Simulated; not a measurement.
Crystals of one space group, with the same sites and like axis ratios (P6_3/mmc), relaxed and computed with PBE in a plane-wave PAW code.

```json
[
 {"crystal": "V2SiN", "a (Å)": "2.930", "V (Å³/atom)": "11.21", "ΔH_f (eV/atom)": "-0.77", "spin order and moments (μB)": "moments vanished"},
 {"crystal": "Zr2SiN", "a (Å)": "3.262", "V (Å³/atom)": "15.52", "ΔH_f (eV/atom)": "-1.15", "spin order and moments (μB)": "not spin-polarised"},
 {"crystal": "SiMo2N", "a (Å)": "___", "V (Å³/atom)": "___", "ΔH_f (eV/atom)": "___", "spin order and moments (μB)": "moments vanished"},
 {"crystal": "Hf2SiN", "a (Å)": "3.220", "V (Å³/atom)": "14.96", "ΔH_f (eV/atom)": "-1.07", "spin order and moments (μB)": "not spin-polarised"}
]
```

Problem. Complete the blanks.

Solution. 
- SiMo2N, a (Å): 2.989
- SiMo2N, V (Å³/atom): 12.52
- SiMo2N, ΔH_f (eV/atom): -0.13

Typed or built starts, not in the databases checked: V2SiN, P6_3/mmc (V on 4f, Si on 2d, N on 2a); Zr2SiN, P6_3/mmc (Zr on 4f, Si on 2d, N on 2a); SiMo2N, P6_3/mmc (Si on 2d, Mo on 4f, N on 2a); Hf2SiN, P6_3/mmc (Si on 2d, Hf on 4f, N on 2a). Began spin-polarised and lost the moments: V2SiN, P6_3/mmc (V on 4f, Si on 2d, N on 2a); SiMo2N, P6_3/mmc (Si on 2d, Mo on 4f, N on 2a). All cells were relaxed under the symmetry of their starts (and spin orders); stability against distortions was not tested throughout. Rows with no word on spin ran without spin polarisation. Scalar-relativistic: spin–orbit coupling is off unless named, which matters more the heavier the elements.

Potentials: the earlier of the program's two PAW sets.

Formation energies count from the lowest solids of the elements computed at the same level, not from gases.
